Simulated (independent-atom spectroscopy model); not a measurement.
# Cs₃Bi₂: microprobe k-ratios

Material: Cs₃Bi₂, density 5.328 g/cm³ (from a cell in the Crystallography Open Database). k-ratios are calculated against notional pure-element standards by Monte Carlo with 8000 tracks; absorption is included, secondary fluorescence is not, and H to Be give no line.

Beam 20 keV at normal incidence, take-off angle 40°.

```
 line  mass share (%)  k-ratio  k / mass fraction  escaping fraction  mean depth (nm)
Cs Lα            48.8    0.438               0.90               0.76              480
Bi Mα            51.2    0.454               0.89               0.64              530
```

Run: 0.87 s of CPU time on 1 thread of Intel(R) Xeon(R) Processor @ 2.60GHz (shared host), peak memory 0.87 GiB. The time includes the standards where they had not yet been cached.
